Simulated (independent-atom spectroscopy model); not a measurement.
**Photoelectron survey of Sc**

Material: Sc, density 2.99 g/cm³ (nominal value). Simulated without chemical shifts from Dirac-Slater cross sections, dipole angular factors and TPP-2M paths; analyser transmission is flat. The TPP-2M gap parameter is set to 0, which shortens the paths if the solid is an insulator. At this photon energy non-dipole terms are ignored and TPP-2M is extrapolated. Listed are full shells bound by more than 14 eV, with kinetic energy above 150 eV and area above 1 % of the strongest (a doublet is listed only if both partners pass the cuts on binding and kinetic energy, and then whole if its stronger partner passes 1 %); Auger lines and the 2s levels of N, O and F are left out, and shallow levels are bands in real solids.

Conditions: photon energy 2984.3 eV, 45° between source and analyser.

```
binding energy (eV)  assignment  relative intensity
               28.3       Sc 3p                16.2
               51.1       Sc 3s                15.4
              398.7    Sc 2p3/2                85.1
              403.6    Sc 2p1/2                44.3
              498.0       Sc 2s               100.0
```
